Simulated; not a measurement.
A geometry of PbO$_{2}$ away from equilibrium: step 2 of the relaxation of a relaxed PbO2 cell, doubled along one cell vector, shaken by Gaussian noise of σ = 0.08 Å a coordinate. Computed with PBE (plane waves to 420 eV, PAW, scalar-relativistic). Γ-centred k-mesh 7×4×9 on the run's cell (coarser than for final values), Fermi–Dirac smearing 0.05 eV.

```xyz
6
Lattice="-1.8116 1.8072 3.7082 3.6075 -3.6087 7.4061 1.8191 1.8118 -3.7069" Properties=species:S:1:pos:R:3:forces:R:3 pbc="T T T" free_energy=-26075.200 pressure_GPa=-0.4
Pb     0.2633     0.1374     0.0166   -0.8206    0.0231   -0.2532
Pb     1.9524    -1.7249     3.7459    0.6374   -0.0634    0.0231
O      0.0866     0.0115     2.9260    0.0606   -0.0969    0.0160
O      1.8628    -1.8486     6.6053   -0.1544    0.0335    1.2517
O     -0.0655     0.0879     4.4470    0.1982   -0.0087    0.1289
O      1.7346    -1.8742     8.2149    0.0788    0.1125   -1.1665
```

Positions in Å, forces in eV/Å, free energy of the cell in eV (comparable only within this code, potentials and settings). Largest force: 1.26 eV/Å, on O4 (atoms numbered as listed); the geometry lies 0.12 eV/atom above the end of its relaxation.

The relaxed cell holds bonded O–O pairs (1.49 Å). No spin polarisation in the result.

The end of the path is a generated cell of PbO2: the first start was made by placing the elements on the sites of a structure type, and the end was not matched to a known phase here, so it may be hypothetical. Known forms of PbO2 include space group No. 136.
